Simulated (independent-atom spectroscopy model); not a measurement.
## As₄Pd₅Pb: neutron scattering length density

Material: As₄Pd₅Pb, density 9.149 g/cm³ (from a DFT-relaxed cell). Calculated from tabulated bound coherent scattering lengths (real part) and cross sections, with absorption scaled as 1/v; nuclear scattering only.

Input settings:

```yaml
task: "neutron"
elements: ["As", "Pd", "Pb"]
counts: [4, 5, 1]
density: 9.149   # g/cm^3
wavelength: 4.0   # A
hydrogen: "none present"
```

Wavelength 4 Å.

- Scattering length density: 3.46 × 10⁻⁶ Å⁻²
- Critical q: 0.0132 Å⁻¹
- Absorption coefficient: 0.621 cm⁻¹
- Incoherent coefficient: 0.00375 cm⁻¹
- N × coherent cross section (no crystal structure): 0.291 cm⁻¹
- 1/e length, absorption and incoherent: 16.0 mm
- X-ray scattering length density at Cu Kα (rₑNΣf₁, Henke): 65.4 × 10⁻⁶ Å⁻²
